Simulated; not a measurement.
## Settings compared: Lu₂TeN₂

The command:

```bash
dft run input.yaml --threads 1 --pin off --max-ram 2560MiB --backend cpu --events-out ev --progress --plain --runs-dir out
```

Input:

```yaml
crystal:
  lattice:
    - [0.0, 4.004063, 0.0]
    - [4.004063, 0.0, 0.0]
    - [2.002032, 2.002032, -6.36421]
  atoms:
    - { symbol: Lu, position: [0.344, 0.344, 0.312] }
    - { symbol: Lu, position: [0.656, 0.656, 0.688] }
    - { symbol: Te, position: [0.0, 0.0, 0.0] }
    - { symbol: "N", position: [0.25, 0.75, 0.5] }
    - { symbol: "N", position: [0.75, 0.25, 0.5] }
  symmetry: { tolerance: 0.0003 }
kpoints:
  mp_grid: { grid: [5, 5, 5], shift: [0, 0, 0] }
magnetization:
  spin_polarized: false
scf:
  occupations: { method: gaussian, width: 0.0429 }
hamiltonian:
  pseudopotentials: { kind: paw }
  xc: pbe
basis:
  ecutwfc: 420
output:
  forces: true
  stress: true
  eigenvalues: true
```

Origin of the cell: a known structure type with other elements, at an estimated volume, so it need not be a known compound.

Output of this run (shortened):

```
SCF iter   1: F=—  HF=-37216.977157 eV  Δρ=7.20e-3  dr2=1.09e-1  defer=5
SCF iter   2: F=—  HF=-37216.962898 eV  Δρ=3.68e-3  dr2=3.59e-2  defer=47
SCF iter   3: F=—  HF=-37216.958641 eV  Δρ=8.66e-4  dr2=5.26e-4  defer=47
SCF iter   4: F=—  HF=-37216.958842 eV  Δρ=4.93e-4  dr2=1.76e-4  defer=47
SCF iter   5: F=—  HF=-37216.958821 eV  Δρ=2.67e-4  dr2=5.62e-5  defer=47
SCF iter   6: F=—  HF=-37216.958803 eV  Δρ=1.25e-4  dr2=1.62e-5  defer=47
SCF iter   7: F=—  HF=-37216.958803 eV  Δρ=6.02e-5  dr2=3.42e-6  defer=47
SCF iter   8: F=—  HF=-37216.958803 eV  Δρ=2.76e-5  dr2=6.11e-7  defer=47
SCF iter   9: F=-37216.958803 eV  HF=-37216.958803 eV  Δρ=3.19e-6  dr2=7.11e-9
SCF 1 converged in 9 iterations: F = -37216.958803 eV  dr2 = 7.11e-9
SCF converged after 9 iterations
Free energy (F): -37216.958803 eV
Harris-Foulkes:  -37216.958803 eV  (|F-HF|=1.16e-8)
Internal energy: -37216.950017 eV  (E = F + TS)
E sigma→0 (E₀):  -37216.954410 eV
Entropy (-TS):   -0.008785 eV (-1.757 meV/atom)
Fermi energy:    10.976399 eV
--- Per-component energies (eV) ---
  E_band       = -259.305394
  E_kinetic    = 1265.848740
  E_local      = -15740.262177  (includes V_loc(G=0)·N_el)
  E_nonlocal   = 931.027332
  E_hartree    = 6880.177897
  E_xc         = -678.638002
  E_vxc        = -770.480894  (∫ρ·V_xc dr)
  E_paw        = -19660.941012  (= ΣΔE_a)
  E_vpaw       = 294.204313  (= ΣTr[D̂ρ^β])
  E_aug_tail   = 0.000078  (compensation charges beyond the density's cutoff)
  E_ewald      = -10214.162874
  E_smearing   = -0.008785  (= −TS)
  Σ components = -37216.958803   (vs F -37216.958803, Δ=0.00e0)
--- Forces (eV/Å), atoms counted from 1 ---
  atom   1  Lu     0.000000     0.000000    -1.966912
  atom   2  Lu    -0.000000    -0.000000     1.966912
  atom   3  Te    -0.000000    -0.000000     0.000000
  atom   4  N      0.000000    -0.000000     0.000000
  atom   5  N     -0.000000     0.000000    -0.000000
  max |Σ_I F_I| component: 4.44e-16 eV/Å
--- Stress (GPa, compression-positive) ---
      -12.068863       0.000000      -0.000000
        0.000000     -12.068863      -0.000000
       -0.000000      -0.000000      -4.352581
  P = ⅓ Tr σ = -9.4968 GPa (-94.968 kbar)
```

The same input was run again with these changes:

1. `scf.occupations.method` gaussian → methfessel_paxton; `scf.occupations.width` 0.0429 → 0.001
2. `scf.occupations.method` gaussian → fermi_dirac; `scf.occupations.width` 0.0429 → 0.15
3. `scf.occupations` { method: gaussian, width: 0.0429 } → { method: fixed }; `scf.max_iter` default → 75

```
 run        end  SCF iterations  P (GPa)  max force component (eV/Å)  moment (μB)  ΔE(σ→0) (meV/atom)
base  converged               9    -9.50                       1.967            –                   0
   1  converged               9    -9.50                       1.968            –                0.45
   2  converged              10    -9.23                       1.973            –               -3.33
   3  converged               8    -9.43                       2.056            –               10.22
```

Energies are compared only where functional, datasets, charge and starting cell are the same.

Not properties of the system: run 3 (fixed occupations whatever the gap).

Caveats of the base run: no spin, though holes on the anions or broken bonds may carry moments; no spin-orbit coupling, though heavy elements are present; the k mesh is coarse if the cell is a metal.

The base run took 3.6 s on 1 thread of Intel(R) Xeon(R) 6975P-C (Granite Rapids), with other jobs on the host, peak memory 0.45 GiB, from the program's own first density.
